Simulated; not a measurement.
Property card for two-dimensional BC₂

BC2:
```
CELL_PARAMETERS angstrom
      3.72365     0.00000     0.00000
      0.00000     3.72365     0.00000
      0.00000     0.00000    29.00000
ATOMIC_POSITIONS crystal
  B  0.00000 0.00000 0.50000
  B  0.50000 0.50000 0.50000
  C  0.12360 0.62360 0.52720
  C  0.87640 0.37640 0.52720
  C  0.62360 0.87640 0.47280
  C  0.37640 0.12360 0.47280
```
Free-standing layer in the xy plane with vacuum along z and no interaction between images.

Method: r²SCAN+D4 (plane waves, PAW). Lattice and atoms are relaxed at this level; other levels are named.

### Structure

- In-plane lattice: a = 3.724 Å
- Distance between the outermost nuclei: 1.58 Å

### Electronic structure

- Electronic character = metallic
- Work function = 6.41 eV

Space group P-42_1m (buckled pentagonal (penta-graphene)-type). The layer was typed in or built on a layer type; whether it exists free-standing was not checked. Symmetry was held in the r²SCAN+D4 relaxation; its stability against distortions is not shown here.

Potentials: the later of the program's two PAW sets.
